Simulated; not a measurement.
**ScSi$_{2}$: stiffness from a series of strains**

```yaml
crystal:
  lattice:
    - [3.66000, 0.00000, 0.00000]
    - [-1.83000, 3.16965, 0.00000]
    - [0.00000, 0.00000, 3.87000]
  atoms:
    - { symbol: Sc, position: [0.00000, 0.00000, 0.00000] }
    - { symbol: Si, position: [0.33333, 0.66667, 0.50000] }
    - { symbol: Si, position: [0.66667, 0.33333, 0.50000] }
```

Atom numbers follow the list: Sc1, Si2, Si3.

The cell comes from COD entry 1538810, which wasn't checked; take it as a given geometry.

Spin polarisation is left out, and whether a magnetic state lies lower isn't shown here.

The calculation used an electronic-structure code, DFT, PBEsol, all-electron LAPW, scalar-relativistic.

Sampling and basis: a Γ-centred 13×13×11 k mesh, Fermi–Dirac smearing of 0.05 eV, basis error target 1 meV/atom, no spin polarisation.

The strain is applied along the Cartesian axes of the cell as listed (the other components stay zero). Fractional coordinates are held (clamped ions).

σ is the change of stress from the unstrained cell, whose pressure is 21.7 GPa (positive in compression); in σ tension is positive, so slopes are stress–strain coefficients at that pressure. In a metal the k mesh adds noise.

Only quantities that a quadratic follows smoothly over the whole series are listed; rougher ones are left out.

| εxx = εyy | σzz (GPa) | σxx (GPa) |
| --- | --- | --- |
| -0.0200 | -2.37 | -13.75 |
| -0.0100 | -1.15 | -6.55 |
| 0.0000 | 0.00 | 0.00 |
| 0.0200 | 2.04 | 11.39 |

(1) Fit the series and read off the stiffness at zero strain.

(2) One run, at εxx = εyy = 0.0100, is withheld. Predict its row.

## Answers

(1) Least-squares fits y = p0 + p1 x + p2 x² to the rows give σzz (GPa): p1 = 110, p2 = -410; σxx (GPa): p1 = 628, p2 = -3000. So C13 + C23 = 110 GPa and C11 + C12 = 628 GPa, for these axes.

(2) The fits give 1.06, 6.00; the run gave 1.07, 5.96.

Cost: 5 timed runs behind this (inputs of 3 atoms) took 43 to 49 s of wall time each (median 46 s), on one thread of Arm Neoverse V1 or Arm Neoverse V2. Launch command: `dft run input.yaml --threads 1 --pin off --max-ram 4096MiB --backend cpu --events-out ev --progress --plain --runs-dir out`. The hosts were shared, and the program was a development build.
